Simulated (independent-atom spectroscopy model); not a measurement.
## Nd₂MgGe₂: X-ray fluorescence

Material: Nd₂MgGe₂, density 6.226 g/cm³ (from a DFT-relaxed cell). Calculated with the Sherman equation for a thick sample under monochromatic light: primary fluorescence only, ideal detector. Only a fixed set of main lines is modelled (Kα, Kβ; from Sc Lℓ, Lη, Lα, Lβ1-4,6,15, Lγ1-3; from Gd Mα and Mβ, which are rough), and Siegbahn partners within 80 eV are merged at their weighted mean. Lines under 1 keV or 0.3 % are left out.

Conditions: 40 keV photons, incidence 45°, take-off 45° from the surface.

```csv
energy (keV),assignment,relative intensity,depth (μm)
4.633,Nd Lℓ,0.31,3.3
5.228,"Nd Lα1,2",10.7,4.5
5.722,Nd Lβ1,8.4,5.6
5.723,Nd Lβ4,2.7,5.6
5.829,Nd Lβ3,4.2,5.9
6.090,"Nd Lβ2,15",2.6,6.6
6.604,Nd Lγ1,0.93,3.7
6.894,"Nd Lγ2,3",0.89,3.1
9.876,"Ge Kα1,2",100.0,6.7
10.980,"Ge Kβ1,3",18.7,8.8
11.101,Ge Kβ2,0.42,9.1
```

The depth is the 1/e sampling depth of each line in this geometry.

Problem. How do the shares of the listed intensity compare with the atomic fractions?

Solution. Ge: 79.5 % of the intensity, 40.0 % of the atoms; Nd: 20.5 % of the intensity, 40.0 % of the atoms. Excitation, fluorescence yield and absorption in the matrix differ from line to line. No peak is listed for Mg (not excited, outside the range or under the cut).
